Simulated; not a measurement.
## Formation energy of Pa₂C in the antiCdI2 structure

Method: PBEsol, scalar-relativistic; collinear spin; PAW, 420 eV, 10×10×6 k-mesh, Gaussian smearing of 0.05 eV; PAW files: the program's generated set soft_2.

This is a trial structure made by placing the elements on a prototype's sites, so it needn't be the stable form.

The structure is trigonal, space group P-3m1 (No. 164). The conventional cell has a = 3.339 Å, b = 3.339 Å, c = 5.894 Å, α = 90.00°, β = 90.00°, γ = 120.00°. Pa (site symmetry 3m) is surrounded by 3 C at 2.41 Å. C (site symmetry -3m) has 6 Pa at 2.41 Å as nearest neighbours. (Shells end 15 % past the nearest neighbour.)

The elements were computed in their standard states with the same datasets, cutoff and functional (metals past bismuth relaxed, though not below 94.5 % of their measured volumes, the rest of the way estimated from pressure and bulk modulus). Total energies depend on the potentials used, so only differences within one code and one set of settings carry meaning.

Energy of the relaxed cell (3 atoms, smearing extrapolated to zero): -27180.972 eV. Elements, in eV/atom: Pa -13466.883, C -246.691.

**Question.** What is the formation energy?

**Answer.** [-27180.972 − (2 × -13466.883 + 1 × -246.691)] / 3 = -0.17 eV/atom, or -17 kJ per mole of atoms.

The value is for 0 K, without zero-point energy. A negative value shows stability against the elements alone, not against other compounds or structures.

Spin–orbit coupling, which matters for such heavy elements, is left out. The run wasn't fully tested for a lower electronic state. The starting moments died out; a magnetic state reached from other starts isn't excluded.

Time and hardware: 5 of the runs behind this (inputs of 3 atoms) took 19 to 30 s of wall time each (median 24 s), on 4 threads of Arm Neoverse V1. Launch command: `dft run input.yaml --threads 4 --pin off --max-ram 4096MiB --backend cpu --events-out ev --progress --plain --runs-dir out`. The hosts were shared with other jobs. The program was a development build.
